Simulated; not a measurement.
ZnAu (CsCl type, space group No. 221), a = b = c = 3.129 Å, α = β = γ = 90.00°.

Relaxed with PBEsol.

Problem. Decompose the optical modes at the zone centre into irreducible representations, and say which are infrared and Raman allowed.

Solution. Point group m-3m: Γ_opt = T1u. Infrared: T1u. Raman: none.

Problem. Assign frequencies (DFPT, PBEsol (plane waves, PAW)).

Solution. T1u 144 cm⁻¹.

Space group Pm-3m (CsCl type). Symmetry was held in the PBEsol relaxation; of distortions, only those at the zone centre were tested. As this level gives no gap, phonon frequencies hold no LO–TO term and depend on the k-mesh and smearing (Fermi–Dirac, 0.1 eV here). Spin–orbit coupling is left out wherever it is not named.

Potentials: the later of the program's two PAW sets.
